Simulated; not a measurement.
Here is the system:

TePb:
```cif
data_PbTe
_chemical_formula_sum 'Te1 Pb1'
_space_group_name_H-M_alt 'P 1'
_space_group_IT_number 1
_cell_length_a 4.51190
_cell_length_b 4.51190
_cell_length_c 4.51190
_cell_angle_alpha 60.000
_cell_angle_beta 60.000
_cell_angle_gamma 60.000
loop_
_space_group_symop_operation_xyz
  'x, y, z'
loop_
_atom_site_label
_atom_site_type_symbol
_atom_site_fract_x
_atom_site_fract_y
_atom_site_fract_z
_atom_site_occupancy
Te1 Te 0.00000 0.00000 0.00000 1
Pb1 Pb 0.50000 0.50000 0.50000 1
```

This is the LDA-relaxed structure.

### Question
All from the unnamed program at the LDA level (PAW), unless another level is named. Give the Hill bulk and shear moduli.

### Answer
48.9 and 29.3 GPa.

### Question
Next, the highest zone-centre frequency (without LO–TO term)?

### Answer
43 cm^-1.

Space group Fm-3m (rock salt). The cell was relaxed with LDA under the symmetry of its start. Spin–orbit coupling is left out wherever it is not named.

Potentials: the earlier of the program's two PAW sets. The files were generated under PBE; for other functionals the program regenerates the frozen cores, and for LDA and PBEsol the local potential too.
